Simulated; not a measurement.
GeS:
Space group Pnma (No. 62); a = 8.3350 Å, b = 3.5888 Å, c = 5.8531 Å, α = β = γ = 90.00°

```tsv
atom	site	symmetry	x	y	z
Ge	4c	.m.	0.0165	0.2500	0.7448
S	4c	.m.	0.3311	0.2500	0.4188
```

Relaxed with r²SCAN. DFT-r²SCAN with PAW potentials gives a gap of 0.93 eV.

Task: What gap does HSE06 give on the same cell (PAW)?

Result: 1.27 eV, 0.34 eV more. The hybrid was solved on a coarser mesh and at special points; the gap given is the minimum over both.

```
k  v1 r²SCAN  c1 r²SCAN  v1 HSE06  c1 HSE06
-  ---------  ---------  --------  --------
Γ       0.00       1.93       [?]       [?]
X      -0.22       1.39       [?]       [?]
Z      -1.30       1.24     -1.37      1.58
U      -1.35       1.16     -1.41      1.52
Y      -2.10       2.36       [?]       [?]
S      -2.58       1.34     -2.74      1.68
T      -1.56       1.35     -1.63      1.66
R      -1.78       2.70       [?]       [?]
```

Task: Top valence (v1) and lowest conduction level (c1) in eV from each method's valence maximum (which need not be a listed point): supply the withheld HSE06 values.

Result: 
- Γ, v1 HSE06: 0.00
- Γ, c1 HSE06: 2.31
- X, v1 HSE06: -0.22
- X, c1 HSE06: 1.72
- R, v1 HSE06: -1.88
- R, c1 HSE06: 3.09
- Y, v1 HSE06: -2.21
- Y, c1 HSE06: 2.75

Cost on shared cores: the r²SCAN run (SCF on a 4×8×5 mesh, then bands and DOS) very roughly 6 core-minutes, the HSE06 run (SCF on 2×5×3, then a few points) roughly 6 core-minutes; the tasks are unlike.

The cell was relaxed with r²SCAN under the symmetry of its start. The volume moved by 57 % from the start of the relaxation. Spin–orbit coupling is left out wherever it is not named.

Potentials: the later of the program's two PAW sets.
